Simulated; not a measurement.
With PBEsol (plane waves, PAW), CaTiO3 in the orthorhombic phase (Pnma; Ca on 4c, Ti on 4b, O on 4c, O on 8d) relaxes to a = 5.437 Å, b = 7.592 Å, c = 5.336 Å. Ti has 6 nearest neighbours from 1.95 Å (octahedral). Against the elements it lies at -3.21 eV/atom, with no fitted shifts.

It is gapped at this level: 2.43 eV (direct). The valence maximum lies at Γ and the conduction minimum at Γ. HSE06 on the same cell gives 3.95 eV.

An equation-of-state fit gives a bulk modulus of 1860 kbar. The elastic constants imply a Debye temperature near 764 K. The phonon dispersion is stable (no imaginary branch). Without the LO–TO term the highest mode at Γ lies at 798 cm⁻¹.

The first step of the workflow began from a Materials Project structure, measured or hypothetical; the Crystallography Open Database files this formula in space group No. 62, but the cells were not matched. Its standing as an ambient phase is unchecked. The PBEsol relaxation kept the symmetry of its start. The run is not spin-polarised. The references are the lowest solids computed at this level, not always the standard phases (solids in place of the gases).

Potentials: the later of the program's two PAW sets.
